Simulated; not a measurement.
How far is this AlH₃ from the hull?

Theory: DFT PBE, scalar-relativistic, plane waves, PAW. All cells share a 420 eV cutoff and Γ-centred k meshes spaced at most about 0.3 Å⁻¹ (2π included). No spin polarisation.

Formation energies are uncorrected and refer to the elements' standard structures at the same level (H₂ as a molecule).

These are static total energies at zero pressure. No dispersion correction is applied, so the spacing and binding between layers, chains or molecules are poorly described (I4mm), and this can change margins and order among such cells. With hydrogen, zero-point motion can shift formation energies by some tens of meV/atom.

The competitors are the elements and 1 reference phase of this chemical system (from databases or known types: AlH3), relaxed at the same level; other known phases may be missing.

The candidate was reached from: random cell.

```
CELL_PARAMETERS angstrom
-1.62544 1.62544 4.73860
1.62544 -1.62544 4.73860
1.62544 1.62544 -4.73860
ATOMIC_POSITIONS crystal
Al 0.63582 0.63582 0.00000
H 0.19680 0.69680 0.50000
H 0.46813 0.46813 0.00000
H 0.69680 0.19680 0.50000
```

Question: Where does it stand against these competitors?

Answer: Not the lowest form: another structure of the same formula lies lower. Its formation energy is 0.104 eV/atom. The lowest competing phase at this composition is this:

```
phase      space group             source  share of atoms  ΔE_f (eV/atom)
 AlH3  Fd-3m (No. 227)  Materials Project          1.0000          -0.012
```

The candidate lies 116 meV/atom above this phase (115 meV/atom from unrounded values). The candidate matches no cell in the subsets of the Crystallography Open Database and the Materials Project at hand. It is metastable at best. Whether it is a true minimum wasn't tested by phonons. The Crystallography Open Database lists this formula in another space group (No. 58, 167).
